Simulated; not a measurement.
**What moves the field gradients of CdHC₂O₃?**

Cell of run 1: a measured structure from the Crystallography Open Database (COD), taken as it stands.

```xyz
28
Lattice="3.5793 0.0000 0.0000 0.0000 10.4878 0.0000 -1.4242 0.0000 8.4644" Properties=species:S:1:pos:R:3 pbc="T T T"
Cd   -0.5490    6.5260    7.8053
Cd    1.9920    1.2821    4.8913
Cd    2.7041    3.9618    0.6591
Cd    0.1631    9.2057    3.5731
H     2.6405    6.7049    1.4779
H     0.2267    1.4610    2.7543
H    -0.4854    3.7829    6.9865
H     1.9284    9.0268    5.7101
C     1.2011    5.8228    5.0787
C     0.2419    0.5789    7.6180
C     0.9540    4.6650    3.3858
C     1.9132    9.9089    0.8464
C     0.6344    6.0431    3.7455
C     2.2328    0.7992    0.4867
C     1.5207    4.4447    4.7189
C    -0.0777    9.6886    7.9777
O     1.3296    6.5297    6.1079
O     0.1134    1.2858    6.5887
O     0.8255    3.9581    2.3565
O     2.0417    9.2020    1.8757
O     0.0865    7.0069    3.1640
O     2.7807    1.7630    1.0682
O     2.0686    3.4809    5.3004
O    -0.6256    8.7248    7.3962
O     2.6499    6.2371    0.6204
O     0.2173    0.9932    3.6118
O    -0.4948    4.2507    7.8440
O     1.9378    9.4946    4.8527
```

Sites (sets of like atoms) are named by element and the number of their first atom in this list.

Relaxed positions (PBE, cell held):

```
CELL_PARAMETERS angstrom
3.57930 0.00000 0.00000
0.00000 10.48780 0.00000
-1.42420 0.00000 8.46442
ATOMIC_POSITIONS crystal
Cd 0.21242 0.62437 0.92410
Cd 0.78758 0.12437 0.57590
Cd 0.78758 0.37563 0.07590
Cd 0.21242 0.87563 0.42410
H 0.84844 0.63501 0.17971
H 0.15156 0.13501 0.32029
H 0.15156 0.36499 0.82029
H 0.84844 0.86499 0.67971
C 0.57209 0.55689 0.59985
C 0.42791 0.05689 0.90015
C 0.42791 0.44311 0.40015
C 0.57209 0.94311 0.09985
C 0.34685 0.57514 0.44187
C 0.65315 0.07514 0.05813
C 0.65315 0.42486 0.55813
C 0.34685 0.92486 0.94187
O 0.65259 0.62718 0.71973
O 0.34741 0.12718 0.78027
O 0.34741 0.37282 0.28027
O 0.65259 0.87282 0.21973
O 0.15878 0.66488 0.37017
O 0.84122 0.16488 0.12983
O 0.84122 0.33512 0.62983
O 0.15878 0.83512 0.87017
O 0.77052 0.59369 0.07683
O 0.22948 0.09369 0.42317
O 0.22948 0.40631 0.92317
O 0.77052 0.90631 0.57683
```

All runs are DFT with the program (plane waves and PAW, scalar-relativistic unless spin–orbit coupling is named, Γ-centred meshes, Fermi–Dirac smearing where given) in this cell.

Run 1: PBE, atoms as given; 420 eV, 9×3×4 k-points, smearing 0.05 eV.
Run 2: PBE, atoms relaxed; 420 eV, 9×3×4 k-points, smearing 0.05 eV.
Run 3: r2SCAN, at the relaxed atoms; 500 eV, 9×3×4 k-points, smearing 0.05 eV.

**Question.** What does each run give, and what moves the gradients most?

**Answer.** 

```csv
run,Cd V_zz (η),O17 V_zz (η),O21 V_zz (η),O25 V_zz (η)
1,8.12 (0.18),-13.28 (0.50),-11.36 (0.79),9.51 (0.11)
2,7.51 (0.16),-13.23 (0.52),-10.75 (0.87),8.85 (0.06)
3,7.98 (0.18),-13.52 (0.55),-11.20 (0.87),9.27 (0.05)
```

V_zz in 10²¹ V/m²; 4 of the 7 sets of like atoms are followed. Against run 1, the gradient tensors on these sites move by at most 2.80 in run 2 (O25), 2.70 in run 3 (O25). Taken one at a time, the positions of the atoms (as given or relaxed) move the tensors on these sites by up to 2.80 (largest principal value of the change, on O25), the functional (r2SCAN with its higher cutoff) by 0.51 (O21).

Without spin–orbit coupling (the program notes it for Cd) the gradients can shift by some per cent, and by up to a factor of two, as the program warns. In runs 1, 3 the atoms aren't at the calculated equilibrium (largest force 0.42, 0.46 eV/Å).

Time and hardware: 3 timed runs behind this (inputs of 28 atoms) took 2.6 to 9.4 min of wall time each, on 2 threads of Arm Neoverse N1. Launch command: `dft run input.yaml --threads 2 --pin off --max-ram 5120MiB --backend cpu --events-out ev --progress --plain --runs-dir out`. The hosts were shared, and the program was a development build.
